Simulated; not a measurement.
Relaxed WSi2 (space group P6_222):

```xyz
9
Lattice="4.5509 0.0000 0.0000 -2.2755 3.9412 0.0000 0.0000 0.0000 6.5662" Properties=species:S:1:pos:R:3 pbc="T T T"
Si     2.2755     2.6495     3.2831
Si    -1.1568     3.2953     5.4718
Si     1.1187     0.6459     1.0944
Si     0.0000     1.2917     3.2831
Si     3.4322     0.6459     5.4718
Si     1.1568     3.2953     1.0944
W     -1.1377     1.9706     1.0944
W      2.2755     0.0000     3.2831
W      1.1377     1.9706     5.4718
```

The atoms are displaced by Q × the pattern below (from a DFPT mode at Γ, largest move 1; Q in Å), at fixed cell. It is one choice among 2 degenerate patterns.

```tsv
atom	x	y	z
Si1	0.000	-0.379	0.000
Si2	0.438	0.381	-0.031
Si3	-0.438	0.381	-0.031
Si4	0.000	-0.379	0.000
Si5	0.438	0.381	0.031
Si6	-0.438	0.381	0.031
W7	-0.832	0.442	0.000
W8	0.000	-1.000	0.000
W9	0.832	0.442	0.000
```

Computed with LDA (plane waves to 420 eV, PAW, scalar-relativistic). k mesh 8×8×5 (Γ-centred), Fermi-Dirac smearing 0.05 eV. Energies are smeared free energies. With partly filled bands, energies and forces of such displacements shift with the k mesh and the smearing. At this level the bands of WSi2 touch or barely overlap. Spin-orbit coupling is left out, though W is heavy. This structure of WSi2 comes from the Materials Project and wasn't matched to a measured cell, so whether it has been observed is unchecked; the measured ambient cells at hand have space group No. 139. WSi2 is run without spin polarisation. WSi2 was relaxed with its symmetry unable to fall. The zero of ΔE is the undisplaced structure. The last digit holds for this mesh only.

```csv
Q (Å),ΔE (meV/cell)
-0.1000,253.6
-0.0833,176.8
-0.0667,113.6
-0.0500,64.1
-0.0333,withheld
-0.0167,7.1
0.0000,0.0
0.0167,7.1
0.0333,withheld
0.0500,64.1
0.0667,113.6
0.0833,176.8
0.1000,253.6
```

Fit an even polynomial form (powers 2, 4) to the given rows and predict ΔE at Q = -0.0333.

Least squares on the 11 given rows: ΔE = (25710)·Q² + (-34740)·Q⁴, in meV/cell with Q in Å; root-mean-square residual 0.06 meV/cell. At -0.0333 the fit gives 28.5 meV/cell; the calculation gives 28.5 meV/cell, the same to the digits shown. The quadratic term alone would give 28.5 meV/cell.

(A displaced cell: forces are minus the slopes of the energy, force constants its curvatures, and phonons follow from these.)
